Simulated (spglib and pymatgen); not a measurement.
MnSb: hexagonal, a = 4.1537 Å, b = 4.1537 Å, c = 5.7878 Å, α = 90.00°, β = 90.00°, γ = 120.00°.

Give the spacings of the planes (-1 3 3) and (2 -1 2) and the angle between them.

d(-1 3 3) = 1.111 Å, d(2 -1 2) = 1.687 Å, angle between normals 83.2°; both lie in the zone [9 8 -5].

Give the spacings of the planes (310) and (0 -1 2) and the angle between them.

d(310) = 0.998 Å, d(0 -1 2) = 2.255 Å, angle between normals 115.8°; both lie in the zone [2 -6 -3].

Give the spacings of the planes (2 1 -1) and (223) and the angle between them.

d(2 1 -1) = 1.324 Å, d(223) = 0.914 Å, angle between normals 42.8°; both lie in the zone [5 -8 2].

The structure is the DFT-relaxed one (GGA, GGA+U or r2SCAN) of Materials Project entry mp-786. By spglib and pymatgen, symprec 0.01 Å.
